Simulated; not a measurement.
Formation energies at 0 K from plane-wave PAW r²SCAN, against the elements in the same set-up, with no fitted corrections:

| phase | ΔH_f (eV/atom) |
|---|---|
| TiAl3, I4/mmm (Al on 2b, Al on 4d, Ti on 2a) | -0.433 |
| TiAl2, Cmmm (Al on 2a, Al on 4j, Ti on 4i, Al on 2c) | -0.469 |
| TiAl, L1₀ | -0.445 |

Task: Is Ti3Al, P6_3/mmc (Ti on 6h, Al on 2c) stable against these phases and the elements? Estimate its formation energy too.

Result: Its ΔH_f is -0.297 eV/atom. The lowest competing mixture is 0.50 TiAl + 0.50 Ti (fractions of atoms) at -0.223 eV/atom, so it lies 74 meV/atom below it and is stable within this set. The full set behind this holds at least three quarters of the ordered compounds of these elements in the selection from the Crystallography Open Database that was checked; others could change the result.

Standing as an ambient phase not checked: TiAl2, Cmmm (Al on 2a, Al on 4j, Ti on 4i, Al on 2c). All cells were relaxed under the symmetry of their starts (and spin orders); stability against distortions was not tested throughout. Rows with no word on spin ran without spin polarisation.

Potentials: the later of the program's two PAW sets.

Formation energies count from the lowest solids of the elements computed at the same level: fcc Al and, for Ti, the ω phase (P6/mmm) rather than the hcp phase found at ambient conditions.
